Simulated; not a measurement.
Values for one crystal, relaxed and computed with DFT-PBEsol with PAW potentials; other levels are named.

| Property | Value |
|---|---|
| Volume per atom | 14.38 Å³ |
| Band gap | 3.59 eV (indirect) |
| Gap with spin–orbit coupling | 3.50 eV |
| Debye temperature from the elastic constants | 482 K |
| Hill bulk and shear moduli | 169 and 106 GPa |
| Conduction-band minimum | at Γ |
| Electron effective mass, band 2 of 3 at the edge | 0.33 along [100], 0.52 along [110], 0.44 along [111] (mₑ) |

Problem. Which of these materials gives this?
A) SiO2, P4_32_12 (Si on 4a, O on 8b)
B) BaHfO3, cubic perovskite
C) SnO2, rutile
D) NiO, nearly rock salt

Solution. B, BaHfO3, cubic perovskite

Space group Pm-3m (cubic perovskite). The cell was relaxed with PBEsol under the symmetry of its start. No spin polarisation was allowed. Spin–orbit coupling is left out wherever it is not named.

Potentials: the earlier of the program's two PAW sets. The files were generated under PBE; for other functionals the program regenerates the frozen cores, and for LDA and PBEsol the local potential too.
